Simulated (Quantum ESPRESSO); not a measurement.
```
Ca2SrNP
1.0
    4.74283     0.00000     0.00000
    0.00000     5.04682     0.00000
    0.00000     0.00000     4.74283
Sr Ca P N
1 2 1 1
Direct
  0.50000   0.00000   0.50000
  0.00000   0.50000   0.50000
  0.50000   0.50000   0.00000
  0.00000   0.00000   0.00000
  0.50000   0.50000   0.50000
```
The cell was made here from a computed Materials Project entry: one of 3 Ca replaced by Sr, cell and atoms relaxed (PBE without dispersion, pw.x of a modified build of Quantum ESPRESSO, symmetry kept). The parent is Ca3PN in Pm-3m; whether this form has been observed was not checked. The swapped cell is a model, not a known phase. Stability against distortions was not tested.

A lattice sum over point charges, one formal value an element (Ca +2, P -3, N -3, Sr +2), with no Sternheimer factor, costs far less than a self-consistent run. Taken along the main axis of each site's self-consistent tensor, it gives:

| site | V along that axis, point charges (a.u.) |
|---|---|
| Sr (atom 1) | -0.041 |
| Ca (atoms 2, 3) | -0.072 |
| P (atom 4) | 0.001 |
| N (atom 5) | -0.017 |

Task: How do the values of PBE PAW (JTH datasets; density from pw.x of Quantum ESPRESSO, gradients reconstructed from it by a script) compare?

Result: 
```
site  Vzz, PAW (a.u.)  PAW over point charges
----  ---------------  ----------------------
Sr             -1.892                      46
Ca             -1.194                      17
P               0.302                       –
N              -0.055                     3.2
```
  Cores are frozen. Against all-electron runs on small test molecules, this scheme's |Vzz| missed by under 1 % on N. Sr, Ca, P had no test against all-electron runs.
